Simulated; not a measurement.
Given:

InP:
```xyz
8
Lattice="4.1526 0.0000 0.0000 -2.0763 3.5962 0.0000 0.0000 0.0000 13.5970" Properties=species:S:1:pos:R:3 pbc="T T T"
In     2.0763     1.1987    13.5970
P      2.0763     1.1987     2.5523
In     0.0000     0.0000     3.4008
P      0.0000     0.0000     5.9443
In     0.0000     2.3975     6.7985
P      0.0000     2.3975     9.3508
In     0.0000     0.0000    10.1994
P      0.0000     0.0000    12.7428
```

This is the PBEsol-relaxed structure. Cartesian axes are those of the cell as given.

All from the unnamed program at the PBEsol level (PAW), unless another level is named. Give the Young's modulus.

82.9 GPa.

Next, the elastic constants (relaxed ions, GPa)?

C11 = 113, C12 = 49.0, C13 = 37.3, C33 = 127, C44 = 27.2.

Next, the piezoelectric stress constants (proper, relaxed ions, C/m²)?

e31 = e32 = -0.04.

Space group P6_3mc. The start of the workflow was typed in or built on a structure type; the Crystallography Open Database copy checked does not list it. It is not the phase usual at ambient conditions (space group No. 216). The cell was relaxed with PBEsol under the symmetry of its start; its stability against distortions is not shown here.

Potentials: the earlier of the program's two PAW sets. The files were generated under PBE; for other functionals the program regenerates the frozen cores, and for LDA and PBEsol the local potential too.
